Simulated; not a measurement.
VGe₂N₄:
```
CELL_PARAMETERS angstrom
      3.00472     0.00000     0.00000
     -1.50236     2.60216     0.00000
      0.00000     0.00000    41.00000
ATOMIC_POSITIONS crystal
  N  0.33333 0.66667 0.41083
  Ge 0.66667 0.33333 0.42636
  N  0.66667 0.33333 0.47226
  V  0.00000 0.00000 0.50000
  N  0.66667 0.33333 0.52774
  Ge 0.66667 0.33333 0.57364
  N  0.33333 0.66667 0.58917
```
The run is spin-polarised; directions of the spins, atom by atom: 0 0 0 ↑ 0 0 0.
Free-standing layer in the xy plane with vacuum along z and no interaction between images.

Relaxed with PBE. Special points in fractions of this cell's reciprocal vectors: Γ (0.000, 0.000, 0.000); M (0.500, 0.000, 0.000); K (0.333, 0.333, 0.000).

Q: List the band energies nearest the valence-band maximum at these points for DFT-PBE with PAW potentials.

A: In eV from the valence-band maximum; about four levels below and three above (degenerate sets whole), none deeper than 8.9 eV; points with the same levels are listed once.

```
k                            below           above
---  -----------------------------  --------------
Γ ↑        -1.98 -1.98 -1.36 -0.01  2.10 2.23 2.23
M ↑        -2.59 -2.05 -1.63 -0.86  1.06 1.13 2.25
K ↑        -2.65 -2.33 -2.21 -0.51  0.13 1.81 2.61
Γ ↓  -2.59 -2.59 -1.85 -1.85 -1.37  1.03 2.40 2.49
M ↓        -3.08 -2.49 -2.02 -1.63  0.16 2.01 2.27
K ↓        -3.23 -2.64 -2.29 -2.14  0.32 1.60 2.65
```

Space group P-6m2 (MA2Z4 (prismatic core, outer Z over the empty site)-type). The layer was typed in or built on a layer type; whether it exists free-standing was not checked. Symmetry was held in the PBE relaxation; its stability against distortions is not shown here. Magnetic state: ferromagnetic, chosen from 2 collinear starts compared on coarse meshes (ties went to the first, and starts can fall back to one state), not a proven ground state. No Hubbard U is applied. Spin–orbit coupling is left out wherever it is not named.

Potentials: the later of the program's two PAW sets.
